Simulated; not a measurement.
Na$_{2}$S (anti-fluorite, Fm-3m) under volume change, the unnamed program at the LDA level (PAW), scaled uniformly.

```tsv
V (Å³/atom)	E − E(relaxed) (meV/atom)	P (GPa)	gap on the k-mesh (eV)
19.727	21.8	3.90	2.83
20.378	9.2	2.38	2.71
21.028	2.2	1.10	2.59
21.678	0.0	0.01	2.49
22.329	1.9	-0.93	2.39
22.979	7.3	-1.72	2.29
23.629	15.7	-2.39	2.20
```

Q: What does a third-order Birch–Murnaghan fit give for V₀, B₀ and B′?

A: V₀ = 21.68 Å³/atom, B₀ = 33.6 GPa, B′ = 4.4.

Q: How does the gap respond to pressure near equilibrium?

A: dE_g/d ln V ≈ -3.4 eV, so dE_g/dP = −(dE_g/d ln V)/B₀ ≈ 100 meV/GPa (for the gap sampled on this mesh).

The cell was relaxed with LDA under the symmetry of its start.

Potentials: the later of the program's two PAW sets.
